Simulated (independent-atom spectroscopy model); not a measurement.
# X-ray reflectivity of Zr / Si

Simulated: specular X-ray reflectivity by Parratt recursion with Névot-Croce roughness and Henke factors; no beam divergence or background; θ is the grazing angle of incidence, not 2θ. Photon energy 8047.8 eV; layers from the top.

```tsv
layer	density (g/cm³)	thickness (nm)	roughness of its top (nm)
Zr	5.68	4.9	0.22
Si	2.33	substrate	0.74
```

(θ (°), log₁₀ R): (0.100, -0.02), (0.150, -0.03), (0.200, -0.05), (0.250, -0.38), (0.300, -0.63), (0.350, -0.84), (0.400, -1.04), (0.450, -1.23), (0.500, -1.42), (0.550, -1.62), (0.600, -1.83), (0.650, -2.04), (0.700, -2.28), (0.750, -2.52), (0.800, -2.78), (0.850, -3.04), (0.900, -3.28), (0.950, -3.43), (1.000, -3.48), (1.050, -3.47), (1.100, -3.45), (1.150, -3.44), (1.200, -3.44), (1.250, -3.47), (1.300, -3.51), (1.350, -3.57), (1.400, -3.65), (1.450, -3.74), (1.500, -3.83), (1.550, -3.94), (1.600, -4.05), (1.650, -4.15), (1.700, -4.25), (1.750, -4.34), (1.800, -4.40), (1.850, -4.45), (1.900, -4.49), (1.950, -4.52), (2.000, -4.55), (2.050, -4.58)

The reflectivity stays below one half from 0.25° on. Away from its ends the grid shows 1 minimum deeper than 0.02 in log₁₀ R, and log₁₀ R is -4.6 at 2.05°.
